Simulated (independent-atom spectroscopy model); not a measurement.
Peak areas are calculated for a homogeneous solid (computed cross sections, dipole angular factors, TPP-2M paths, tabulated binding energies of the elements, no chemical shifts). The TPP-2M gap parameter is 10.8 eV. Listed are full shells bound by more than 14 eV, with kinetic energy above 150 eV and area above 1 % of the strongest (a doublet is listed only if both partners pass the cuts on binding and kinetic energy, and then whole if its stronger partner passes 1 %); Auger lines and the 2s levels of N, O and F are left out, and shallow levels are bands in real solids. Conditions: photon energy 1253.6 eV, 54.7° between source and analyser; density 3.15 g/cm³.

Q: Every element of the compound shows at least one peak. Which elements are present, and in what ratio?

```
binding energy (eV)  relative intensity
               49.3                 7.3
               88.6                10.5
              685.4               100.0
```

In this model the signal per atom, relative to the largest, is 0.210 for the peak at 88.6, 1.00 for the peak at 685.4.

A: MgF₂. Assignments: 49.3 Mg 2p, 88.6 Mg 2s, 685.4 F 1s. Intensity over signal per atom gives Mg 10.5/0.210 ≈ 50, F 100.0/1.00 ≈ 100, in the ratio 1 : 2.
